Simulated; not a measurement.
TaAs in space group I4_1md (No. 109; Ta on 4a, As on 4a) at seven volumes, the unnamed program at the PBEsol level (PAW), shape and atoms relaxed at each. One row is withheld.

```
V (Å³/atom)  P (GPa)
-----------  -------
15.491         21.81
16.001             ?
16.512          6.15
17.023          0.00
17.533         -5.24
18.044         -9.71
18.555        -13.51
```

Q: Fit the shown pressures and predict the withheld one.

A: P = (3/2)B₀(x^(7/2) − x^(5/2))[1 + (3/4)(B′ − 4)(x − 1)] with x = (V₀/V)^(2/3). Least squares on the six rows gives V₀ = 17.023 Å³/atom, B₀ = 189 GPa, B′ = 4.30. At V = 16.001, x = 1.0421 and P = 13.37 GPa. The run itself gave 13.36 GPa.

Symmetry was held in the PBEsol relaxation; of distortions, only those at the zone centre were tested. The run is not spin-polarised. Scalar-relativistic: spin–orbit coupling is off unless named, which matters more the heavier the elements.

Potentials: the earlier of the program's two PAW sets. The files were generated under PBE; for other functionals the program regenerates the frozen cores, and for LDA and PBEsol the local potential too.
